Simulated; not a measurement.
K₂S (anti-fluorite, Fm-3m) at seven volumes, LDA in a plane-wave PAW code, scaled uniformly. One row is withheld.

```csv
V (Å³/atom),P (GPa),gap on the k-mesh (eV)
28.195,2.73,2.55
29.124,1.67,2.47
30.054,0.76,2.39
30.983,0.00,2.32
31.913,-0.65,2.25
32.842,?,?
33.772,-1.68,2.12
```

Fit the shown pressures and predict the withheld one.

P = (3/2)B₀(x^(7/2) − x^(5/2))[1 + (3/4)(B′ − 4)(x − 1)] with x = (V₀/V)^(2/3). Least squares on the six rows gives V₀ = 30.982 Å³/atom, B₀ = 23.5 GPa, B′ = 4.40. At V = 32.842, x = 0.9619 and P = -1.21 GPa. The run itself gave -1.21 GPa.

Do the same for the gap.

A parabola in y = ln(V/V₀) gives E_g = 2.32 + (-2.4)y + (1)y² eV; at y = 0.0583 that is 2.18 eV. The run gave 2.18 eV.

The cell was relaxed with LDA under the symmetry of its start; phonons on a q-mesh show no instability.

Potentials: the later of the program's two PAW sets.
